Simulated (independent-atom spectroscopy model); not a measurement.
# Angle-resolved photoemission from 1.3 nm Al on Si

Simulated: angle-resolved photoelectron peak ratio of a uniform film on a substrate, with effective attenuation lengths from TPP-2M inelastic mean free paths (nominal band gaps) corrected for elastic scattering by the single-scattering albedo, Dirac-Hartree-Slater cross sections, magic-angle geometry in the dipole approximation. Angles are from the surface normal. Film Al (2.65 g/cm³) on Si (2.33 g/cm³), photon energy 9251.7 eV, peaks Al 1s (film) and Si 1s (substrate).

Attenuation lengths: 12.4 nm for the film peak in the film, 12.0 nm for the substrate peak in the film and 12.1 nm in the substrate.

The ratio is R = R∞·[1 − exp(−d/(L_f cos θ))]/exp(−d/(L_s cos θ)), with L_f and L_s the first two lengths and R∞ = 0.9053 the ratio of the bulk signals, which holds the third.

| emission angle (°) | film/substrate ratio |
| --- | --- |
| 0 | 0.100 |
| 10 | 0.102 |
| 20 | 0.107 |
| 30 | 0.117 |
| 40 | 0.133 |
| 45 | 0.145 |
| 50 | 0.161 |
| 55 | 0.182 |
